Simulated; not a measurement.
SiO$_{2}$ in space group P4_32_12 (No. 96; Si on 4a, O on 8b), plane-wave PAW PBEsol, all energies at zero smearing, with the estimated change up to a 700 eV cutoff added, with one set of potentials and settings (totals compare only within such a set). Cell of 12 atoms (4 Si, 8 O): -6986.550 eV.

| element | reference phase | E (eV/atom) |
|---|---|---|
| Si | Fd-3m, 2 atoms in the cell | -621.4938 |
| O | C2/m, 4 atoms in the cell, spin-polarised | -558.3609 |

Formation energy per atom, worked out: (-6986.550 − 4×(-621.4938) − 8×(-558.3609))/12 = -2.807 eV/atom (-271 kJ per mol of atoms), at 0 K, without zero-point energy or fitted corrections.

The first step of the workflow began from a Materials Project structure, measured or hypothetical; the Crystallography Open Database files this formula in space group No. 96, but the cells were not matched. It is not the phase usual at ambient conditions (space group No. 92, 152, 154). The PBEsol relaxation kept the symmetry of its start; its stability against distortions is not shown here. The references are the lowest solids computed at this level, not always the standard phases (solids in place of the gases).

Potentials: the earlier of the program's two PAW sets. The files were generated under PBE; for other functionals the program regenerates the frozen cores, and for LDA and PBEsol the local potential too.
